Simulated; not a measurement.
GaN (rock salt, Fm-3m), the unnamed program at the PBEsol level (PAW). The conduction-band minimum lies at X, with 3 equivalent valleys. Second derivatives d²E/dk² of the lowest band at one valley (eV·Å²), along Cartesian directions:

```csv
direction,d²E/dk²
[100],16.27
[010],42.45
[001],42.45
[110],29.36
[101],29.36
[011],42.42
```

Problem. Find the principal effective masses, the density-of-states mass and the conductivity mass.

Solution. Off-diagonal terms follow from H_xy = H[110] − (H_xx + H_yy)/2, and m*/mₑ = 7.620 eV·Å² over each eigenvalue: 0.18, 0.18, 0.47. One valley's DOS mass (m₁m₂m₃)^(1/3) = 0.25, conductivity mass 3/(Σ 1/mᵢ) = 0.23 mₑ.

Problem. What effective density of states Nc follows at 300 K for parabolic valleys?

Solution. Nc = 2.509e19 × 3 × (0.25)^(3/2) ≈ 9.4e18 cm⁻³.

This is a known high-pressure phase of the composition, computed here at zero pressure and temperature. The PBEsol relaxation kept the symmetry of its start; its stability against distortions is not shown here. Spin–orbit coupling is left out wherever it is not named.

Potentials: the later of the program's two PAW sets.

Edges and masses are those of Kohn–Sham bands, whose gap is no quasiparticle gap.
